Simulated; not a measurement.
Relaxed hypothetical Ag (diamond):

```
Ag
1.0
    0.00000     3.01914     3.01914
    3.01914     0.00000     3.01914
    3.01914     3.01914     0.00000
Ag
2
Cartesian
  4.52870   4.52870   4.52870
  3.01914   3.01914   3.01914
```

The atoms are displaced by Q × the pattern below (from a DFPT mode at Γ, largest move 1; Q in Å), at fixed cell. It is one choice among 3 degenerate patterns.

```json
[
 {"atom": "Ag1", "x": "0.000", "y": "0.000", "z": "-1.000"},
 {"atom": "Ag2", "x": "0.000", "y": "0.000", "z": "1.000"}
]
```

These are PBEsol (plane waves to 420 eV, PAW, scalar-relativistic) values and carry that method's errors. k mesh 13×13×13 (Γ-centred), Fermi-Dirac smearing 0.05 eV. The energy includes the smearing's −TS. With partly filled bands, energies and forces of such displacements shift with the k mesh and the smearing. Ag was placed on the diamond prototype; in this space group it isn't among the measured cells at hand, so it is a hypothetical phase, unless it forms under other conditions; the measured ambient cells at hand have space group No. 225. Ag was relaxed with its symmetry unable to fall. The zero of ΔE is the undisplaced structure. The last digit holds for this mesh only.

```tsv
Q (Å)	ΔE (meV/cell)
-0.1000	110.2
-0.0833	76.6
-0.0667	withheld
-0.0500	27.6
-0.0333	12.3
-0.0167	3.1
0.0000	0.0
0.0167	3.1
0.0333	12.3
0.0500	27.6
0.0667	withheld
0.0833	76.6
0.1000	110.2
```

Problem. Fit an even polynomial form (powers 2, 4) to the given rows and predict ΔE at Q = 0.0667.

Solution. Least squares on the 11 given rows: ΔE = (11070)·Q² + (-4908)·Q⁴, in meV/cell with Q in Å; root-mean-square residual 0.03 meV/cell. At 0.0667 the fit gives 49.2 meV/cell; the calculation gives 49.0 meV/cell, so the interpolation is off by 0.2 (+0.4 %). The quadratic term alone would give 49.2 meV/cell. The scan is nearly harmonic: the Q⁴ coefficient is sensitive to the rounding of Q and ΔE in the table and is no reliable measure of anharmonicity, and much of the small miss at 0.0667 comes from the same rounding.

(For displaced atoms, the force is minus the slope of the energy, and its curvature is a force constant, which sets phonon frequencies.)
